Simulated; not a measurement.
ZnO:
```cif
data_O2Zn2
_chemical_formula_sum 'Zn2 O2'
_space_group_name_H-M_alt 'P63mc'
_space_group_IT_number 186
_space_group_name_Hall 'P 6c -2c'
_cell_length_a 3.23124
_cell_length_b 3.23124
_cell_length_c 5.21507
_cell_angle_alpha 90.000
_cell_angle_beta 90.000
_cell_angle_gamma 120.000
loop_
_atom_site_label
_atom_site_type_symbol
_atom_site_symmetry_multiplicity
_atom_site_Wyckoff_symbol
_atom_site_fract_x
_atom_site_fract_y
_atom_site_fract_z
_atom_site_occupancy
Zn1 Zn 2 b 0.33333 0.66667 0.00064 1
O1 O 2 b 0.33333 0.66667 0.37967 1
```

Relaxed with PBEsol.

**Question.** Decompose the optical modes at the zone centre into irreducible representations, and say which are infrared and Raman allowed.

**Answer.** Point group 6mm: Γ_opt = A1 + 2B1 + E1 + 2E2. Infrared: A1, E1. Raman: A1, E1, E2.

**Question.** Assign frequencies (DFPT, PBEsol in a plane-wave PAW code; without the LO–TO term).

**Answer.** E2 88, B1 251, A1 369, E1 389, E2 420, B1 530 cm⁻¹.

Subscripts of B labels follow the axes of the standard setting.

Space group P6_3mc (wurtzite). The PBEsol relaxation kept the symmetry of its start; phonons on a q-mesh show no instability.

Potentials: the earlier of the program's two PAW sets. The files were generated under PBE; for other functionals the program regenerates the frozen cores, and for LDA and PBEsol the local potential too.
